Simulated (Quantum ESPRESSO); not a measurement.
## NaBH4: field gradients at the nuclei

```xyz
12
Lattice="4.3191 0.0000 0.0000 0.0000 4.3191 0.0000 0.0000 0.0000 5.7569" Properties=species:S:1:pos:R:3 pbc="T T T"
Na     2.1596     2.1596     2.8785
Na     0.0000     0.0000     0.0000
B      2.1596     2.1596     0.0000
B      0.0000     0.0000     2.8785
H      1.1640     2.2416     5.0569
H      2.2416     3.1551     0.7000
H      3.1551     2.0775     5.0569
H      2.0775     1.1640     0.7000
H      3.3236     4.2371     3.5785
H      0.0821     3.3236     2.1784
H      0.9955     0.0821     3.5785
H      4.2371     0.9955     2.1784
```
Geometry: a computed entry of the Materials Project; it was not checked against measured cells. It is NaBH4 in P-42₁c; whether this form has been observed was not checked. Stability against distortions was not tested.

Computed: field gradients by a PBE PAW density (pw.x of a modified build of Quantum ESPRESSO, JTH datasets) with the all-electron reconstruction of Petrilli and co-workers, 30 Ha, k-mesh 5×5×4 through Γ.

```tsv
site	site symmetry	Vzz (a.u.)	η_Q	∣C_Q∣ (MHz)
Na (atoms 1, 2)	-4	-0.052	0.00	1.26 (²³Na)
B (atoms 3, 4)	-4	under 0.02	–	under 0.19 (¹¹B)
H (atoms 5, 6, 7, 8, 9, 10, …)	1	0.182	0.03	0.12 (²H)
```

Quadrupole moments taken as inputs (sizes, barn, from the tables of PySCF and pymatgen): ²³Na 0.104, ¹¹B 0.0406, ²H 0.00286.

Convention: |Vzz| is the largest principal value, η_Q = (Vxx − Vyy)/Vzz, |C_Q| = |eQVzz/h|. Cores are frozen. Against all-electron runs on small test molecules, this scheme's |Vzz| missed by −3 to +1 % on H. Na had no test against all-electron runs.
